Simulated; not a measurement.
AlGaAs₂:
```cif
data_AlAs2Ga
_chemical_formula_sum 'Al1 Ga1 As2'
_space_group_name_H-M_alt 'P 1'
_space_group_IT_number 1
_cell_length_a 6.94725
_cell_length_b 6.94725
_cell_length_c 6.94725
_cell_angle_alpha 33.566
_cell_angle_beta 33.566
_cell_angle_gamma 33.566
loop_
_space_group_symop_operation_xyz
  'x, y, z'
loop_
_atom_site_label
_atom_site_type_symbol
_atom_site_fract_x
_atom_site_fract_y
_atom_site_fract_z
_atom_site_occupancy
Al1 Al 0.99971 0.99971 0.99971 1
Ga1 Ga 0.50020 0.50020 0.50020 1
As1 As 0.12487 0.12487 0.12487 1
As2 As 0.62524 0.62524 0.62524 1
```

This is the r²SCAN-relaxed structure.

Task: All from DFT-r²SCAN with PAW potentials, unless another level is named. Give the Bader charges.

Result: Al +2.08, Ga +0.77, As -1.76 to -1.10 e.

Space group R3m. The first step of the workflow began from a Materials Project structure, measured or hypothetical; the Crystallography Open Database copy checked does not list it. With Al and Ga taken as one species the cell has the higher symmetry F-43m, so it may be an ordered model of a mixed-site phase. Whether it is the stable phase at ambient conditions was not checked. Symmetry was held in the r²SCAN relaxation; whether a distortion lowers the energy is not shown.

Potentials: the later of the program's two PAW sets.
